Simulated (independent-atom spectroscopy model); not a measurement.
# X-ray reflectivity of ZrN / V / PbS / SiO₂

Calculated: specular X-ray reflectivity by Parratt recursion with Névot-Croce roughness and Henke factors; no beam divergence or background; θ is the grazing angle of incidence, not 2θ. Photon energy 8047.8 eV; layers from the top.

```
layer  density (g/cm³)  thickness (nm)  roughness of its top (nm)
  ZrN             6.56            7.61                       0.47
    V             5.69            29.3                       0.15
  PbS             7.23            37.8                       0.48
 SiO₂              2.2       substrate                       0.13
```

(θ (°), log₁₀ R): (0.060, -0.01), (0.070, -0.01), (0.080, -0.01), (0.090, -0.01), (0.100, -0.01), (0.110, -0.01), (0.120, -0.02), (0.130, -0.02), (0.140, -0.02), (0.150, -0.02), (0.160, -0.02), (0.170, -0.03), (0.180, -0.03), (0.190, -0.03), (0.200, -0.03), (0.210, -0.03), (0.220, -0.04), (0.230, -0.04), (0.240, -0.04), (0.250, -0.05), (0.260, -0.05), (0.270, -0.06), (0.280, -0.07), (0.290, -0.08), (0.300, -0.09), (0.310, -0.11), (0.320, -0.15), (0.330, -0.22), (0.340, -0.32), (0.350, -0.38), (0.360, -0.48), (0.370, -0.59), (0.380, -0.72), (0.390, -0.76), (0.400, -0.77), (0.410, -0.88), (0.420, -0.96), (0.430, -0.98), (0.440, -1.11), (0.450, -1.30), (0.460, -1.29), (0.470, -1.23), (0.480, -1.32), (0.490, -1.49), (0.500, -1.52), (0.510, -1.47), (0.520, -1.55), (0.530, -1.81), (0.540, -2.00), (0.550, -1.84)

The reflectivity stays below one half from 0.34° on. Away from its ends the grid shows 3 minima deeper than 0.02 in log₁₀ R, and log₁₀ R is -1.8 at 0.55°.
